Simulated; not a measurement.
Input file for the program:

Input:
```yaml
crystal:
  lattice:
    - [5.7541569992, 0.0, 0.0]
    - [-2.8770784996, 4.9832461387, 0.0]
    - [0.0, 0.0, 4.6695283131]
  atoms:
    - { symbol: Sr, position: [0.0, 0.0, 0.0] }
    - { symbol: Ag, position: [0.6666666667, 0.3333333333, 0.0] }
    - { symbol: Ag, position: [0.3333333333, 0.6666666667, 0.0] }
    - { symbol: Ag, position: [0.5, 0.0, 0.5] }
    - { symbol: Ag, position: [0.5, 0.5, 0.5] }
    - { symbol: Ag, position: [0.0, 0.5, 0.5] }
kpoints:
  mp_grid: { grid: [8, 8, 9] }
basis: { xc_grid: 2 }
hamiltonian:
  xc: pbe
  pseudopotentials: { kind: paw }
scf:
  occupations: { method: gaussian, width: 0.1 }
checkpoint: { read: metal.run }
output: { write_density: true, elf: true, volumetric_format: npy }
```

Output (shortened):

```
Pseudopotential: Sr, paw, valence charge 10
Pseudopotential: Ag, paw, valence charge 19
Functional definition: PBE
Crystal: 6 atoms, lattice volume = 133.896 Å³
Basis set: ecut = 420 eV, 2667 PW (Γ), exchange–correlation on 80×80×64 points (8 copies of the dense FFT grid, shifted against one another)
Bands: 63, of which v1, the nominal top of the filled ones, is band 53 counted from 1 (52 counted from 0)
Symmetry: 24 space group operations
Space group: P6/mmm (ITA 191), of the structure as read, at distance tolerance 5.1e-5 Å
k-points: 50 of 576
Stability of the state it starts from, as read at its close in the unpolarized treatment …
iter 1 solved again at ethr=3.13e-6 eV; its pass at ethr=3.10e-3 eV (dr2=3.29e-3 eV) is discarded
SCF iter   1: F=—  HF=-41498.176844 eV  |F-HF|=—  |Δ(HF+E_count)|=         —  Δρ=2.09e-6  dr2=3.76e-9  ethr=3.13e-6  ⟨swp⟩=3.2  Hψ=20160  notcnv=0
preconditioner: auto → LDOS
SCF iter   2: F=—  HF=-41498.176845 eV  |F-HF|=—  |Δ(HF+E_count)|=   4.17e-7  Δρ=3.51e-6  dr2=1.27e-8  ethr=3.58e-12  ⟨swp⟩=9.3  Hψ=15993  notcnv=0
SCF iter   3: F=-41498.176845 eV  HF=-41498.176845 eV  |F-HF|=3.20e-10  |Δ(HF+E_count)|=   3.24e-9  Δρ=1.18e-6  dr2=9.58e-10  ethr=3.58e-12  ⟨swp⟩=1.0  Hψ=9143  notcnv=0
SCF 1 converged in 3 iterations: F = -41498.176845 eV  dr2 = 9.58e-10
SCF converged after 3 iterations
Free energy (F): -41498.176845 eV
Harris-Foulkes:  -41498.176845 eV  (|F-HF|=3.20e-10)
Internal energy: -41498.162627 eV  (E = F + TS)
E sigma→0 (E₀):  -41498.169736 eV
Entropy (-TS):   -0.014218 eV (-2.370 meV/atom)
Fermi energy:    13.130710 eV
--- Per-component energies (eV) ---
  E_band       = -1634.185816
  E_kinetic    = 2879.554211
  E_local      = -15519.763249  (includes V_loc(G=0)·N_el)
  E_nonlocal   = 599.719250
  E_hartree    = 6919.404742
  E_xc         = -1097.183674
  E_vxc        = -1335.722215  (∫ρ·V_xc dr)
  E_paw        = -22203.301628  (= ΣΔE_a)
  E_vpaw       = -2096.786293  (= ΣTr[D̂ρ^β])
  E_aug_tail   = 0.001584  (compensation charges beyond the density's cutoff)
  E_ewald      = -13076.593863
  E_smearing   = -0.014218  (= −TS)
  E_closure    = 0.000000  (closes the sum)
  Σ components = -41498.176845   (vs F -41498.176845, Δ=0.00e0)
  [band-id]    e_kinetic+e_local+e_nonlocal+2·e_hartree+e_vxc+e_vpaw+e_augmentation_tail = -1634.187228   (vs E_band -1634.185816, Δ=-1.41e-3)
--- Band table (eV; the first three rows and the last of 50) ---
  k-point 0: bands = ["-79.0109", "-79.0092", "-78.9316", "-78.9233", "-78.9233", "-42.5196", "-42.4923", "-42.4923", "-42.4884", "-42.4884", "-42.4715", "-42.4657", "-42.4251", "-42.4251", "-42.3949", "-42.3949", "-42.3735", "-42.3598", "-42.3458", …
  k-point 1: bands = ["-79.0108", "-79.0092", "-78.9316", "-78.9233", "-78.9233", "-42.5156", "-42.4943", "-42.4943", "-42.4890", "-42.4877", "-42.4877", "-42.4482", "-42.4255", "-42.4255", "-42.3929", "-42.3929", "-42.3735", "-42.3638", "-42.3461", …
  k-point 2: bands = ["-79.0106", "-79.0092", "-78.9319", "-78.9233", "-78.9233", "-42.5065", "-42.5046", "-42.4990", "-42.4990", "-42.4859", "-42.4859", "-42.4305", "-42.4266", "-42.4266", "-42.3881", "-42.3881", "-42.3750", "-42.3735", "-42.3468", …
  k-point 49: bands = ["-79.0097", "-79.0096", "-78.9284", "-78.9272", "-78.9233", "-42.5077", "-42.5015", "-42.4964", "-42.4946", "-42.4886", "-42.4813", "-42.4174", "-42.4077", "-42.4048", "-42.3927", "-42.3904", "-42.3823", "-42.3802", "-42.3777", …
```

Cost: very roughly 18 core-seconds on shared cores.

The first step of the workflow began from a Materials Project structure, measured or hypothetical; the Crystallography Open Database files this formula in space group No. 191, but the cells were not matched. Whether it is the stable phase at ambient conditions was not checked. The PBE relaxation kept the symmetry of its start; of distortions, only those at the zone centre were tested. The run is not spin-polarised. Scalar-relativistic: spin–orbit coupling is off unless named, which matters more the heavier the elements.

Potentials: the later of the program's two PAW sets.

The program is a plane-wave DFT code.
